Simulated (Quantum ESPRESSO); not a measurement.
```
MgMoSr2O6
1.0
    0.00000     4.00150     4.00150
    4.00150     0.00000     4.00150
    4.00150     4.00150     0.00000
Sr Mg Mo O
2 1 1 6
Direct
  0.25000   0.25000   0.25000
  0.75000   0.75000   0.75000
  0.50000   0.50000   0.50000
  0.00000   0.00000   0.00000
  0.75726   0.24274   0.24274
  0.24274   0.75726   0.75726
  0.24274   0.75726   0.24274
  0.75726   0.24274   0.75726
  0.24274   0.24274   0.75726
  0.75726   0.75726   0.24274
```
The cell comes from the Materials Project (a computed structure). It is Sr2MgMoO6 in Fm-3m; whether this form has been observed was not checked. Stability against distortions was not tested. Forces on the atoms reach 0.62 eV/Å at this level. The run has no spin polarisation.

A lattice sum over point charges, one formal value an element (Sr +2, Mg +2, Mo +6, O -2), with no Sternheimer factor, costs far less than a self-consistent run. Taken along the main axis of each site's self-consistent tensor, it gives:

| site | V along that axis, point charges (a.u.) |
|---|---|
| O (atoms 5, 6, 7, 8, 9, 10) | 0.213 |

How do the values of the PAW reconstruction of the field gradient on a scalar-relativistic PBE ground state (a modified build of Quantum ESPRESSO, JTH datasets) compare?


| site | Vzz, PAW (a.u.) | PAW over point charges |
|---|---|---|
| O | 0.028 | 0.1 |
  Cores are frozen. Against all-electron runs on small test molecules, this scheme's |Vzz| missed by −2 to +6 % on O.
